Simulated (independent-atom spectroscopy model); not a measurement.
**Ion backscattering of SrYb₂O₄**

Material: SrYb₂O₄, density 8.121 g/cm³ (from a DFT-relaxed cell). Simulated ion backscattering from a thin film (Rutherford cross sections with L'Ecuyer screening, mean atomic weights, no energy loss or resonances); ideal resolution, and atoms about as light as the ion give no peak.

Conditions: 1.5 MeV ⁴He ions, scattering angle 160°.

```tsv
energy (keV)	assignment	relative intensity	kinematic factor	cross section (b/sr)
556	O	2.4	0.3708	0.139
1256	Sr	14.8	0.8375	3.49
1371	Yb	100.0	0.9142	11.8
```
